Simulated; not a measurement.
Questions on the electronic state of CmPd3

System: CmPd3, an experimental structure (space group Pm-3m); the cell holds 4 atoms. Source: COD entry 1524326, which need not be the ambient phase.

```
CELL_PARAMETERS angstrom
4.14700 0.00000 0.00000
0.00000 4.14700 0.00000
0.00000 0.00000 4.14700
ATOMIC_POSITIONS crystal
Pd 0.00000 0.50000 0.50000
Pd 0.50000 0.00000 0.50000
Pd 0.50000 0.50000 0.00000
Cm 0.00000 0.00000 0.00000
```

Atoms are numbered from 1 in the order listed.

Method: DFT, PBE+U, PAW, plane waves, scalar-relativistic.

- Hubbard term (Dudarev form): U − J = 4 eV on Cm f, on Löwdin-orthonormalised all-electron atomic orbitals
- Plane-wave cutoff: 420 eV
- k-point mesh: 7×7×7 (Γ-centred)
- Occupations: Fermi–Dirac smearing, 0.1 eV
- Valence electrons: 72

Site moments are integrals over atomic spheres and don't add up to the total.

Spin–orbit coupling is left out, so orbital moments of the f shell are missing. A static U favours moments and orbital order; the result depends on U and need not be the measured state. With one magnetic atom in the cell its copies can only be parallel; orders in a larger cell may lie lower. The U is a test value, not one fitted to this metal, and a U on a metal's d shells tends to overstate moments.

“Lowest” means lowest among the runs made in this cell. Sign patterns typed on Pd1 Pd2 Pd3 Cm4: ++++, +--+, +++-, ++--, 00+0; other orders that fit weren't typed.

In a plain SCF nothing is tried after convergence. The standard search can try other orders and fillings too, with no guarantee of the lowest state. With a search on, the program may also reshape the start on open shells.

Q: Predict the lowest-energy solution among 19 converged runs.

A: Spin-polarised on one atom of the cell, site moments Pd1 0.00, Pd2 0.00, Pd3 0.00, Cm4 6.80 μB, total 7.07 μB per cell, no gap on the k-mesh.

Q: What is the energy gained by magnetism, per atom?

A: 1792 meV/atom (7.17 eV per cell); the unpolarised solution has no gap on the mesh and a pressure of 2.5 GPa against 3.5 GPa.

Q: A run starts from: a moment on one site alone, plain SCF [Pd3 1.00 μB]. What does it converge to?

A: It converges in 29 iterations to a state 1250 meV/atom above the lowest: spin-polarised on one atom of the cell, site moments Pd1 -0.02, Pd2 -0.02, Pd3 0.00, Cm4 1.00 μB, total 1.00 μB per cell, no gap on the k-mesh.

Command:
```sh
dft run input.yaml --threads 2 --pin off --max-ram 5120MiB --backend cpu --events-out ev --progress --plain --runs-dir out
```

Machine: 2 threads of Intel(R) Xeon(R) 6975P-C (Granite Rapids) (shared host).

Q: About how long does the run “the moments in brackets, standard search for lower states [Pd1 1.00, Pd2 1.00, Pd3 1.00, Cm4 7.00 μB]” take there, and how much memory does it need?

A: 5.5 s, 0.58 GiB (13 iterations, 20 k-points after symmetry).
